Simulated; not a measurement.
TiS$_{2}$:
```yaml
crystal:
  lattice:
    - [3.41480, 0.00000, 0.00000]
    - [-1.70740, 2.95731, 0.00000]
    - [0.00000, 0.00000, 5.78908]
  atoms:
    - { symbol: Ti, position: [0.00000, 0.00000, 0.00000] }
    - { symbol: S, position: [0.33333, 0.66667, 0.24213] }
    - { symbol: S, position: [0.66667, 0.33333, 0.75787] }
```

Relaxed with r²SCAN+D4. Independent-particle spectrum: no excitons, no local fields, no scissors shift; 0.1 eV broadening; ε₁ of the summed bands alone.

Tabulate the dielectric function from DFT-r²SCAN+D4 with PAW potentials.



```
E (eV)  ε₁ xx  ε₂ xx  ε₁ zz  ε₂ zz
------  -----  -----  -----  -----
0.0     20.34   0.00  10.78   0.00
0.3     21.40   0.00  10.97   0.00
0.6     28.41   3.34  11.66   0.00
0.9     19.46  12.62  14.10   0.55
1.2     17.86  11.16  14.16   4.76
1.5     19.16  12.30  12.82   9.24
1.8     16.13  24.35   6.41   9.07
2.1      1.32  25.02   4.94   6.20
2.4     -3.56  10.00   4.97   4.43
2.7      1.00   5.64   5.43   3.26
3.0      5.04   4.40   6.59   2.33
3.3      6.86   7.09   8.27   2.55
3.6      8.23   8.95   9.97   3.69
3.9      5.35  12.14  11.23   6.66
4.2      2.04  11.54   8.65   9.80
4.5      1.27  11.28   6.01  12.55
4.8     -0.26  10.73   2.83   9.69
5.1     -2.61   9.94   2.28  10.40
5.4     -3.28   7.38  -0.09   8.88
5.7     -2.45   5.38  -1.03   7.37
6.0     -1.92   4.25   0.09   4.95
6.3     -1.75   4.80  -0.08   5.22
6.6     -2.43   3.24  -0.73   4.50
6.9     -1.94   2.81   0.17   3.68
7.2     -1.58   1.63  -0.53   3.75
7.5     -0.37   0.93   0.25   2.09
7.8      0.82   1.25   1.50   2.68
8.1      0.85   1.62   1.15   2.64
8.4      1.19   1.41   1.68   2.23
8.7      1.90   1.41   2.39   2.78
9.0      2.44   1.74   2.78   2.71
9.3      3.09   2.74   3.24   3.93
9.6      2.67   3.73   2.92   6.03
9.9      2.32   3.90   0.80   4.78
10.2     2.15   4.50   1.56   4.95
10.5     1.29   4.99   0.03   5.66
10.8     0.39   4.83  -0.68   4.11
11.1    -0.05   4.14   0.02   3.34
11.4     0.34   3.88   1.18   3.53
11.7    -0.27   4.28   0.32   5.12
12.0    -0.53   3.88  -1.00   4.79
```

From ε at 1.6 eV (xx: 20.81 + 14.84i), find n, k, the normal reflectivity and the absorption coefficient.

n = 4.82, k = 1.541, R = 47 %, α = 2kE/ħc = 250000 cm⁻¹.

With all bands, ε∞ without local fields is 20.4 (xx = yy), 10.8 (zz). DFPT, with local fields, gives 19.9 (xx = yy), 7.40 (zz).

Space group P-3m1 (CdI2 type). The r²SCAN+D4 relaxation kept the symmetry of its start; phonons on a q-mesh show no instability. The run is not spin-polarised.

Potentials: the later of the program's two PAW sets.
